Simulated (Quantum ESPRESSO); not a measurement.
```yaml
crystal:
  lattice:
    - [8.29763, 0.00000, 0.00000]
    - [0.00000, 5.25703, 0.00000]
    - [0.00000, 0.00000, 4.34386]
  atoms:
    - { symbol: Ge, position: [0.88674, 0.75000, 0.74321] }
    - { symbol: Ge, position: [0.11326, 0.25000, 0.25679] }
    - { symbol: Ge, position: [0.61326, 0.25000, 0.24321] }
    - { symbol: Ge, position: [0.38674, 0.75000, 0.75679] }
    - { symbol: F, position: [0.72132, 0.75000, 0.02048] }
    - { symbol: F, position: [0.27868, 0.25000, 0.97952] }
    - { symbol: F, position: [0.77868, 0.25000, 0.52048] }
    - { symbol: F, position: [0.22132, 0.75000, 0.47952] }
    - { symbol: F, position: [0.00000, 0.50000, 0.00000] }
    - { symbol: F, position: [0.50000, 0.50000, 0.50000] }
    - { symbol: F, position: [0.50000, 0.00000, 0.50000] }
    - { symbol: F, position: [0.00000, 0.00000, 0.00000] }
```
Geometry: a computed entry of the Materials Project; it was not checked against measured cells. It is GeF2 in Pnma; whether this form has been observed was not checked. Stability against distortions was not tested. Forces on the atoms reach 0.55 eV/Å at this level.

A lattice sum over point charges, one formal value an element (Ge +2, F -1), with no Sternheimer factor, costs far less than a self-consistent run. Taken along the main axis of each site's self-consistent tensor, it gives:

```csv
site,"V along that axis, point charges (a.u.)"
"Ge (atoms 1, 2, 3, 4)",-0.005
"F1 (atoms 5, 6, 7, 8)",0.075
"F2 (atoms 9, 10, 11, 12)",0.131
```

Problem. How do the values of the PAW reconstruction of the field gradient on a scalar-relativistic PBE ground state (a modified build of Quantum ESPRESSO, JTH datasets) compare?

Solution. 
```csv
site,"Vzz, PAW (a.u.)",PAW over point charges
Ge,-1.722,340
F1,0.974,13
F2,1.572,12
```
  Cores are frozen. Against all-electron runs on small test molecules, this scheme's |Vzz| missed by −6 to +4 % (−29 % in KF) on F. Ge had no test against all-electron runs.
